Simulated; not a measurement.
A starting guess for SnTe:

```yaml
crystal:
  lattice:
    - [4.15700, 0.00000, 0.00000]
    - [-2.07850, 3.60007, 0.00000]
    - [0.00000, 0.00000, 4.05703]
  atoms:
    - { symbol: Sn, position: [0.00000, 0.00000, 0.00000] }
    - { symbol: Te, position: [0.66667, 0.33333, 0.50000] }
```

Task: What pressure does PBE in a plane-wave PAW code find here?

Result: 3.2 GPa.

Task: Cell and atoms are relaxed under the start's symmetry. What changes?

Result: The volume grows by 9.6 % and the energy changes by -27 meV/atom; space group P-6m2. Structure at the end of this first relaxation, on a coarse k-mesh:
```yaml
crystal:
  lattice:
    - [4.30681, 0.00000, 0.00000]
    - [-2.15340, 3.72980, 0.00000]
    - [0.00000, 0.00000, 4.14144]
  atoms:
    - { symbol: Sn, position: [0.00000, 0.00000, 0.00000] }
    - { symbol: Te, position: [0.66667, 0.33333, 0.50000] }
```

The cell is a constructed one: a structure type filled with these elements; neither database checked (COD, Materials Project) lists it. It is not the phase usual at ambient conditions (space group No. 225). The cell was relaxed with PBE under the symmetry of its start; its stability against distortions is not shown here. Spin–orbit coupling is left out wherever it is not named.

Potentials: the later of the program's two PAW sets.
